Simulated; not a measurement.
**How far is this GaOsC4N4 from the hull?**

These are results of DFT PBE, scalar-relativistic, plane waves, PAW, not measurements. All cells share a 420 eV cutoff and Γ-centred k meshes spaced at most about 0.3 Å⁻¹ (2π included). Spin is collinear in cells that carry moments; the others ran without spin or lost their moments.

Energies over the elements count from the elements' standard structures at the same level (N₂ as a molecule), with no fitted energy shifts.

All energies are static (0 K, no zero-point motion). These runs have no spin–orbit coupling, which can matter for Os. The reference form of C is held partly by dispersion forces, which this level lacks. The magnetic state reached may not be the lowest.

The competitors are the elements and 7 reference phases of this chemical system (from databases or known types: C2N3, C3N4, CN, Ga2Os, Ga3Os, GaN, OsN), relaxed at the same level; other known phases may be missing.

The candidate was reached from: two interpenetrating cyanide-bridged diamond nets.

```cif
data_structure
_symmetry_space_group_name_H-M 'P 1'
_symmetry_Int_Tables_number 1
_cell_length_a 5.9049
_cell_length_b 5.9049
_cell_length_c 5.9049
_cell_angle_alpha 90.000
_cell_angle_beta 90.000
_cell_angle_gamma 90.000
_cell_volume 205.90
loop_
_atom_site_label
_atom_site_type_symbol
_atom_site_fract_x
_atom_site_fract_y
_atom_site_fract_z
_atom_site_occupancy
Ga1 Ga 0.00000 0.00000 0.00000 1
Os1 Os 0.50000 0.50000 0.50000 1
C1 C 0.19201 0.19201 0.19201 1
C2 C 0.19201 0.80799 0.80799 1
C3 C 0.80799 0.19201 0.80799 1
C4 C 0.80799 0.80799 0.19201 1
N1 N 0.30707 0.30707 0.30707 1
N2 N 0.30707 0.69293 0.69293 1
N3 N 0.69293 0.30707 0.69293 1
N4 N 0.69293 0.69293 0.30707 1
```

Q: Is it stable, and against what?

A: Not stable. Its formation energy is 0.720 eV/atom. The lowest competing mixture at this composition is this:

| phase | space group | source | share of atoms | ΔE_f (eV/atom) |
| --- | --- | --- | --- | --- |
| Os | - | element | 0.1000 | 0.000 |
| C | - | element | 0.4000 | -0.0002 |
| N₂ gas | - | element | 0.3000 | 0.000 |
| GaN | P6_3mc (No. 186) | Materials Project | 0.2000 | -0.443 |

The lowest database cell of C (-0.0002) lies slightly below the reference, hence the non-zero entry.

The mixture lies at -0.089 eV/atom, and the candidate lies 0.81 eV/atom above it. The candidate matches no cell in the subsets of the Crystallography Open Database and the Materials Project at hand. Such a cell could exist only far from equilibrium. It carries parallel moments up to 1.0 μB.
